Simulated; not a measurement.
## Cu2S3: a bulk modulus from differences

The structure comes from a generated guess, relaxed at this level; another structure or a mixture of phases may lie lower.

Theory: DFT PBE, scalar-relativistic, plane waves, PAW. Cutoff 420 eV, Γ-centred 12×12×12 mesh (5-atom cell), Gaussian smearing of 0.10 eV, no spin polarisation.

```
Cu S
1.0
     1.80550    1.04241    7.19964
    -1.80550    1.04241    7.19964
     0.00000   -2.08482    7.19964
Cu S
2 3
Direct
  0.73254 0.73254 0.73254
  0.26746 0.26746 0.26746
  0.45242 0.45242 0.45242
  0.54758 0.54758 0.54758
  0.00000 0.00000 0.00000
```

The cell was set to several volumes, with shape and atoms relaxed at each where symmetry leaves them free. Pressure is positive in compression, and energies count from the lowest row. No row has a gap on its mesh.

| row | V (Å³/atom) | P (GPa) | ΔE (meV/atom) |
| --- | --- | --- | --- |
| 1 | 14.309 | 14.87 | 80.4 |
| 2 | 14.797 | ? | ? |
| 3 | 15.285 | 6.21 | 17.8 |
| 4 | 15.772 | 2.85 | 4.2 |
| 5 | 16.260 | 0.01 | 0.0 |
| 6 | 16.748 | -2.38 | 3.7 |
| 7 | 17.236 | -4.38 | 14.2 |
| 8 | 17.886 | -6.56 | 36.7 |

Question: Find B = −V·ΔP/ΔV from rows 4 and 6 and from rows 1 and 3, and from the two its slope B′ and its value B0 at zero pressure.

Answer: Rows 4 and 6 give −(15.772 + 16.748)/2 × (-2.38 − (2.85))/(16.748 − 15.772) = 87.1 GPa at a mean pressure of 0.24 GPa. Rows 1 and 3 give −(14.309 + 15.285)/2 × (6.21 − (14.87))/(15.285 − 14.309) = 131.3 GPa at a mean pressure of 10.54 GPa. So B′ = (131.3 − 87.1)/(10.54 − (0.24)) = 4.29 and B0 = 87.1 − 4.29 × (0.24) = 86.1 GPa. A third-order Birch–Murnaghan fit to all the energies gives B0 = 86.5 GPa and B′ = 4.6.

Question: Estimate the pressure and energy of row 2.

Answer: From row 5, V0 = 16.260 × (1 + (0.01)/86.1) = 16.262 Å³/atom. Murnaghan's form P = (B0/B′)·[(V0/V)^B′ − 1] gives (86.1/4.29) × [(16.262/14.797)^4.29 − 1] = 10.02 GPa; the computed pressure is 10.18 GPa, so the estimate is off by -0.16 GPa. The work of compression from row 3, with the mean of the two pressures, gives ΔE = 17.8 + (10.02 + 6.21)/2 × (15.285 − 14.797)/160.2 × 1000 = 42.5 meV/atom (1 eV/Å³ = 160.2 GPa); the computed value is 42.5 meV/atom.

No Hubbard U is applied to the 3d shell of Cu. All volumes keep the k mesh of the relaxed cell. A later test with randomly moved atoms came back to the same energy, though modes that don't fit the test's cell weren't probed.

Timing: 9 of the runs behind this (inputs of 5 atoms; 1 unconverged or failed) lasted 87 s to 2.5 min of wall time each (median 1.9 min), on one thread of Arm Neoverse V1. For example: PBE cell relaxation, 92 s; PBE fixed-volume relaxation (7 runs), 1.8 to 2.5 min each. Launch command: `dft run input.yaml --threads 1 --pin off --max-ram 2560MiB --backend cpu --events-out ev --progress --plain --runs-dir out`. This isn't a like-for-like benchmark. The hosts were shared, so the times are rough. The program was a development build.
